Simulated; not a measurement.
**Fields on a plane of GeSe (GeS type, space group Pnma)**

```
CELL_PARAMETERS angstrom
     10.96653     0.00000     0.00000
      0.00000     3.79805     0.00000
      0.00000     0.00000     4.54632
ATOMIC_POSITIONS crystal
  Ge 0.12446 0.25000 0.11589
  Ge 0.37554 0.75000 0.61589
  Ge 0.87554 0.75000 0.88411
  Ge 0.62446 0.25000 0.38411
  Se 0.85174 0.25000 0.51083
  Se 0.64826 0.75000 0.01083
  Se 0.14826 0.75000 0.48917
  Se 0.35174 0.25000 0.98917
```

The slice is a (100) plane (indices of the conventional cell) through the point (0.648, 0.750, 0.011) (fractional), spanned by u = [010] and v = [001] in vectors of this cell: u (3.80 Å) and v (4.55 Å, at 90° to u). It covers one period; positions are fractions (u, v).

Atoms on it: Se at (0.00, 0.00). Other atoms lie within 1 Å of the plane.

Level of theory: r2SCAN+rVV10 (plane waves to 500 eV, PAW, scalar-relativistic). k mesh 3×9×7. These are valence fields of a PAW run, semicore shells included where kept as valence: close to a nucleus they are smooth pseudo fields. GeSe was relaxed with its symmetry unable to fall.

```
|998765433221100112233456789|
|888754432211000011223445788|
|777654332211000011223345677|
|665544332110000001123344556|
|554443322110000001122334445|
|444333221100000000112233344|
|333332211100000000111223333|
|333222111000000000011122233|
|222221111000000000011112222|
|111111111111111111111111111|
|111111111111111111111111111|
|000000111122222222111100000|
|000000111222233222211100000|
|000001112233333333221110000|
|000001122333444433322110000|
|000011223344555544332211000|
|000011223445666654432211000|
|000111233456777765433211100|
|001112233457888875433221110|
|111112234467899876443221111|
|111122233457888875433222111|
|222222233456788765433222222|
|222222333445666654433322222|
|333333333344555544333333333|
|333333333333444433333333333|
|444433333333333333333333444|
|554444333332222223333344445|
|665544433322222222333444556|
|777654433222222222233445677|
|888754433222111122233445788|
|998765433221111112233456789|
|998765433221111112233456789|
```
Scale: ten equal steps from -1.43 (start of '0') to 1.66 (end of '9'), in the order '0123456789'. Values: log₁₀ of the valence density in e/Å³. The map has 27 points along u (one character each, u = 0 at the left) and 32 along v (v = 0 in the bottom row). The scale is logarithmic, as a density can span decades between atoms and voids.

```
|124676542110000001124567642|
|456776532110000001123567765|
|888876432100000000123467888|
|999875422100000000122457899|
|998764321100000000112346789|
|776543211000000000011234567|
|554432110000000000001123445|
|333221100000000000000112233|
|222111000000000000000011122|
|111100000000011000000000111|
|000000000011111111000000000|
|000000001112222221110000000|
|000000011223333332211000000|
|000000012234455443221000000|
|000000112345566554321100000|
|000000122445566554422100000|
|000000123445555554432100000|
|000000122344433444322100000|
|000000112333222233321100000|
|000000112222222222221100000|
|000000011111111111111000000|
|111110001111111111110001111|
|222111000000000000000011122|
|433321100000000000000112333|
|655432110000000000001123455|
|877643211000000000011234677|
|998764321100000000112346789|
|999875421100000000112457899|
|888876432110000001123467888|
|456776532110000001123567765|
|124666542110000001124566642|
|003566542110000001124566530|
```
Scale: ten equal steps from 0.001 (start of '0') to 0.041 (end of '9'), in the order '0123456789'. Values: density of the highest valence band (whole band, smooth part) in e/Å³. The map has 27 points along u (one character each, u = 0 at the left) and 32 along v (v = 0 in the bottom row).
